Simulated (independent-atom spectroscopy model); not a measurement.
X-ray reflectivity of WO₃ / LiNbO₃ / Zr / InP

Simulated: specular X-ray reflectivity by Parratt recursion with Névot-Croce roughness and Henke factors; no beam divergence or background; θ is the grazing angle of incidence, not 2θ. Photon energy 10000 eV; layers from the top.

```csv
layer,density (g/cm³),thickness (nm),roughness of its top (nm)
WO₃,7.06,30.7,0.68
LiNbO₃,4.47,2.16,0.26
Zr,6.22,2.26,0.7
InP,4.81,substrate,0.75
```

(θ (°), log₁₀ R): (0.070, -0.01), (0.090, -0.01), (0.110, -0.02), (0.130, -0.02), (0.150, -0.03), (0.170, -0.03), (0.190, -0.04), (0.210, -0.05), (0.230, -0.07), (0.250, -0.10), (0.270, -0.24), (0.290, -0.76), (0.310, -0.91), (0.330, -1.14), (0.350, -1.37), (0.370, -1.55), (0.390, -1.67), (0.410, -1.68), (0.430, -1.81), (0.450, -2.13), (0.470, -2.29), (0.490, -2.09), (0.510, -2.07), (0.530, -2.35), (0.550, -2.90), (0.570, -2.67), (0.590, -2.37), (0.610, -2.41), (0.630, -2.80), (0.650, -3.61), (0.670, -2.98), (0.690, -2.66), (0.710, -2.71), (0.730, -3.14), (0.750, -4.24), (0.770, -3.34), (0.790, -2.97), (0.810, -3.00), (0.830, -3.38), (0.850, -4.53), (0.870, -3.79), (0.890, -3.33), (0.910, -3.29), (0.930, -3.58), (0.950, -4.43), (0.970, -4.39), (0.990, -3.76), (1.010, -3.63), (1.030, -3.81), (1.050, -4.35)

The reflectivity stays below one half from 0.29° on. Away from its ends the grid shows 6 minima deeper than 0.02 in log₁₀ R, and log₁₀ R is -4.4 at 1.05°.
